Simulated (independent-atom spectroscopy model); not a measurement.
Simulated: specular X-ray reflectivity by Parratt recursion with Névot-Croce roughness and Henke factors; no beam divergence or background; θ is the grazing angle of incidence, not 2θ. Photon energy 10000 eV (λ = 1.2398 Å).

Problem. A film of CaF₂ lies on InP (density 4.81 g/cm³, roughness 0.61 nm). What thickness, density and surface roughness give this curve?

```tsv
θ (°)	log₁₀ R
0.07	-0.01
0.09	-0.01
0.11	-0.01
0.13	-0.02
0.15	-0.02
0.17	-0.03
0.19	-0.05
0.21	-0.25
0.23	-0.29
0.25	-1.03
0.27	-1.00
0.29	-2.23
0.31	-1.47
0.33	-1.63
0.35	-2.49
0.37	-2.00
0.39	-1.96
0.41	-2.54
0.43	-2.63
0.45	-2.28
0.47	-2.50
0.49	-3.15
0.51	-2.77
0.53	-2.62
0.55	-2.99
0.57	-3.44
0.59	-2.98
0.61	-2.96
0.63	-3.41
0.65	-3.63
0.67	-3.22
0.69	-3.27
0.71	-3.78
0.73	-3.81
0.75	-3.45
0.77	-3.55
0.79	-4.09
0.81	-4.00
0.83	-3.68
0.85	-3.82
0.87	-4.38
0.89	-4.19
0.91	-3.91
0.93	-4.08
0.95	-4.63
0.97	-4.39
0.99	-4.13
1.01	-4.32
1.03	-4.87
1.05	-4.59
1.07	-4.35
1.09	-4.55
1.11	-5.10
1.13	-4.80
1.15	-4.57
1.17	-4.77
1.19	-5.32
1.21	-5.01
1.23	-4.78
1.25	-4.99
```

Solution. The curve was made with thickness 43.9 nm, density 3.16 g/cm³ and roughness 0.61 nm. In a fit the fringe spacing fixes the thickness, the fringe contrast the density (the film is lighter than the substrate, whose critical angle can dominate), and the decay at high angle the roughness. Three successive clear minima on this grid, from 1.03° to 1.19°, give λ/(2Δsin θ) ≈ 44 nm without a refraction correction.
